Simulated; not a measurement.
CdTe:
Space group Pm-3m (No. 221); a = 3.703 Å, b = 3.703 Å, c = 3.703 Å, α = 90.00°, β = 90.00°, γ = 90.00°

```
atom  site  symmetry       x       y       z
----  ----  --------  ------  ------  ------
Cd      1a      m-3m  0.0000  0.0000  0.0000
Te      1b      m-3m  0.5000  0.5000  0.5000
```

Relaxed with PBEsol.

Task: Which orbitals make up the states near the Fermi level in DFT-PBEsol with PAW potentials?

Result: Within 0.5 eV of the Fermi level: Te 5p 72 %, Cd 5s 21 %, outside the projected shells 6 %. Projections are on Löwdin-orthogonalised atomic valence shells; empty p or d shells of many metals are not among them.

Task: Tabulate the density of states.

Result: States/eV per cell of 2 atoms, in 0.25 eV bins, energy from the Fermi level.

```tsv
E (eV)	total	Te 5p	Cd 5s	Cd 4d
-7.85	0.28	0.00	0.00	0.23
-7.60	0.00	0.00	0.00	0.00
-7.35	0.00	0.00	0.00	0.00
-7.10	0.00	0.00	0.00	0.00
-6.85	0.00	0.00	0.00	0.00
-6.60	0.00	0.00	0.00	0.00
-6.35	0.00	0.00	0.00	0.00
-6.10	0.24	0.13	0.08	0.03
-5.85	0.46	0.26	0.15	0.04
-5.60	0.59	0.35	0.19	0.04
-5.35	0.71	0.43	0.21	0.04
-5.10	0.86	0.53	0.24	0.04
-4.85	1.18	0.74	0.31	0.04
-4.60	1.25	0.78	0.32	0.04
-4.35	1.14	0.74	0.27	0.03
-4.10	0.92	0.65	0.16	0.02
-3.85	0.81	0.62	0.09	0.02
-3.60	0.83	0.67	0.07	0.02
-3.35	0.87	0.73	0.05	0.02
-3.10	1.07	0.91	0.04	0.03
-2.85	1.13	0.97	0.04	0.03
-2.60	0.77	0.66	0.03	0.02
-2.35	0.74	0.64	0.03	0.02
-2.10	0.84	0.72	0.04	0.02
-1.85	0.96	0.77	0.10	0.02
-1.60	1.02	0.78	0.16	0.02
-1.35	1.11	0.84	0.17	0.02
-1.10	1.22	0.92	0.19	0.02
-0.85	1.32	0.99	0.22	0.02
-0.60	1.33	0.97	0.25	0.02
-0.35	1.47	1.00	0.35	0.02
-0.10	1.43	1.01	0.32	0.02
0.15	1.40	1.04	0.27	0.02
0.40	1.12	0.84	0.21	0.01
0.65	0.80	0.49	0.24	0.00
0.90	0.49	0.16	0.22	0.00
1.15	0.52	0.16	0.21	0.00
1.40	0.59	0.17	0.22	0.00
1.65	0.64	0.18	0.22	0.00
1.90	0.72	0.20	0.24	0.00
2.15	0.85	0.25	0.28	0.00
2.40	1.13	0.37	0.38	0.00
2.65	0.90	0.26	0.26	0.00
2.90	0.48	0.05	0.05	0.00
3.15	0.41	0.02	0.01	0.00
3.40	0.47	0.02	0.01	0.00
3.65	0.59	0.03	0.02	0.00
3.90	0.81	0.04	0.02	0.00
4.15	1.33	0.06	0.03	0.00
4.40	1.49	0.08	0.04	0.00
4.65	1.18	0.06	0.03	0.00
4.90	1.15	0.05	0.02	0.00
```

The start of the workflow was typed in or built on a structure type; neither database checked (COD, Materials Project) lists it. It is not the phase usual at ambient conditions (space group No. 216). Symmetry was held in the PBEsol relaxation. At this level the phase is mechanically unstable. Scalar-relativistic: spin–orbit coupling is off unless named, which matters more the heavier the elements.

Potentials: the earlier of the program's two PAW sets. The files were generated under PBE; for other functionals the program regenerates the frozen cores, and for LDA and PBEsol the local potential too.
